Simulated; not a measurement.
Crystals of one structure type (rock salt) and one family of elements, relaxed and computed with DFT-LDA with PAW potentials.

```csv
crystal,V (Å³/atom),B₀ by P(V) fit (GPa)
YAs,23.11,87.9
ScBi,25.34,?
LuSb,26.05,72.9
LuBi,27.84,66.1
LaAs,27.87,75.1
LaSb,32.78,60.8
LaBi,34.36,56.4
```

Problem. Fit a straight line to ln B₀ against ln V and predict the withheld value.

Solution. Least squares on the 6 shown rows: ln B₀ = -1.04 × ln V + (7.717), with a scatter of 4 %. For ScBi this gives 77.9. The run itself gave 69.6, outside the scatter: the line misses something about this case.

Standing as an ambient phase not checked: YAs, rock salt; ScBi, rock salt; LuSb, rock salt; LuBi, rock salt; LaAs, rock salt; LaSb, rock salt; LaBi, rock salt. All cells were relaxed under the symmetry of their starts (and spin orders); stability against distortions was not tested throughout. Rows with no word on spin ran without spin polarisation. Scalar-relativistic: spin–orbit coupling is off unless named, which matters more the heavier the elements.

Potentials: the later of the program's two PAW sets.
